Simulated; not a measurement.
Property card for SnTe

SnTe:
```
SnTe
1.0
    4.17122     0.00000     0.00000
    0.00000     4.17122     0.00000
    0.00000     0.00000     8.81746
Sn Te
2 2
Direct
  0.00000   0.50000   0.00000
  0.50000   0.00000   0.50000
  0.00000   0.00000   0.25000
  0.00000   0.00000   0.75000
```

Space group P4_2/mmc (No. 131); conventional cell a = b = 4.1712 Å, c = 8.8175 Å, α = β = γ = 90.00°.

Method: the unnamed program at the PBE level (PAW). Geometry: relaxed at this level of theory. Other levels are named where they apply.

Cell and energy:

```json
{
  "volume_per_atom": "38.35 Å³",
  "density": "5.33 g/cm³",
  "Formation energy from the elements (no fitted shifts)": "6.4 kJ/mol of atoms"
}
```

Electronic structure:

```json
{
 "electronic_character": "metallic (no gap)",
 "Density of states at the Fermi level": "0.63 states/eV per atom (mean over ±0.08 eV)"
}
```

Mechanics:

```json
{
  "Bulk modulus (Birch–Murnaghan fit)": "19.7 GPa",
  "Pressure derivative B′": "5.7"
}
```

The cell is a constructed one: a structure type filled with these elements; neither database checked (COD, Materials Project) lists it. It is not the phase usual at ambient conditions (space group No. 225). Symmetry was held in the PBE relaxation; whether a distortion lowers the energy is not shown. The references are the lowest solids computed at this level, not always the standard phases. Spin–orbit coupling is left out wherever it is not named.

Potentials: the later of the program's two PAW sets.
